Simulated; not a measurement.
ScAg:
```
ScAg
1.0
    3.43689     0.00000     0.00000
    0.00000     3.43689     0.00000
    0.00000     0.00000     3.43689
Sc Ag
1 1
Direct
  0.50000   0.50000   0.50000
  0.00000   0.00000   0.00000
```

Relaxed with PBE. Special points in fractions of this cell's reciprocal vectors: Γ (0.000, 0.000, 0.000); X (0.000, 0.500, 0.000); M (0.500, 0.500, 0.000); R (0.500, 0.500, 0.500).

Problem. List the band energies nearest the Fermi level at these points for PBE with spin–orbit coupling (plane waves, PAW).

Solution. In eV from the Fermi level; about four levels below and three above (degenerate sets whole), none deeper than 8.9 eV; points with the same levels are listed once.

| k | below | above |
|---|---|---|
| Γ | -4.65 -4.65 -4.65 -4.65 -4.37 -4.37 | 0.56 0.56 0.56 0.56 |
| X | -3.12 -3.12 -2.38 -2.38 | 0.12 0.12 1.08 1.08 |
| M | -1.72 -1.72 -0.03 -0.03 | 0.11 0.11 0.88 0.88 |
| R | -1.10 -1.10 -1.10 -1.10 | 3.13 3.13 3.13 3.13 |

Space group Pm-3m (CsCl type). A made-up cell: these elements were put on the sites of a structure type; the Crystallography Open Database files this formula in space group No. 221, but the cells were not matched. Its standing as an ambient phase is unchecked. Symmetry was held in the PBE relaxation; its stability against distortions is not shown here. The run is not spin-polarised.

Potentials: the earlier of the program's two PAW sets.
